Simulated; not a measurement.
According to PBE (plane waves, PAW), B₂CO in the chalcopyrite structure (I-42d) relaxes to a = 3.725 Å, c = 7.502 Å. C has 4 nearest neighbours from 1.57 Å (tetrahedral); O has 4 nearest neighbours from 1.66 Å (tetrahedral); B has 4 nearest neighbours from 1.57 Å (tetrahedral). Against the elements it lies at -0.84 eV/atom, with no fitted shifts.

It is gapped at this level: 2.94 eV (indirect). The valence maximum lies on the Γ–X line, 27 % of the way from Γ and the conduction minimum on the Γ–M line, 85 % of the way from Γ (2 equivalent valleys). Electrons at the band edge weigh 0.45 mₑ (isotropic). The hole mass is 0.32, 0.79, 16 mₑ (principal values).

The bulk modulus is 279 GPa.

The start of the workflow was typed in or built on a structure type; neither database checked (COD, Materials Project) lists it. Whether it is the stable phase at ambient conditions was not checked. The PBE relaxation kept the symmetry of its start; whether a distortion lowers the energy is not shown. The references are the lowest solids computed at this level, not always the standard phases (solids in place of the gases).

Potentials: the earlier of the program's two PAW sets.
